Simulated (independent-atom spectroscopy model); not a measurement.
Calculated thin-foil intensities (RBEB ionisation, xraylib yields and rates) for an ideal detector. Only a fixed set of main lines is modelled (Kα, Kβ; from Sc Lℓ, Lη, Lα, Lβ1-4,6,15, Lγ1-3; from Gd Mα and Mβ, which are rough), and Siegbahn partners within 80 eV are merged at their weighted mean. Lines under 0.5 % are left out. Conditions: 200 keV beam, spectrum up to 20 keV.

Task: Every element of the compound shows at least one peak. Which elements are present, and in what ratio?

```
energy (keV)  relative intensity
       0.183                 7.2
       2.503                 3.7
       2.660                 1.1
       2.838               100.0
       2.990                37.1
       3.062                 8.6
       3.087                0.69
       3.172                 8.1
       3.329                 3.1
       3.553                 1.5
       3.954                0.85
       4.465                22.1
       4.827                 9.8
       4.897                 3.9
       5.157                 3.5
       5.531                 1.6
       5.804                0.89
```

In this model the signal per atom, relative to the largest, is 0.287 for the peak at 0.183, 1.00 for the peak at 2.838, 0.883 for the peak at 4.465.

Result: BaBPd₄. Assignments: 0.183 B Kα1,2, 2.503 Pd Lℓ, 2.660 Pd Lη, 2.838 Pd Lα1,2, 2.990 Pd Lβ1, 3.062 Pd Lβ3,4, 3.087 Pd Lβ6, 3.172 Pd Lβ2,15, 3.329 Pd Lγ1, 3.553 Pd Lγ2,3, 3.954 Ba Lℓ, 4.465 Ba Lα1,2, 4.827 Ba Lβ1, 4.897 Ba Lβ3,4, 5.157 Ba Lβ2,15, 5.531 Ba Lγ1, 5.804 Ba Lγ2,3. Intensity over signal per atom gives B 7.2/0.287 ≈ 25, Pd 100.0/1.00 ≈ 100, Ba 22.1/0.883 ≈ 25, in the ratio 1 : 4 : 1.
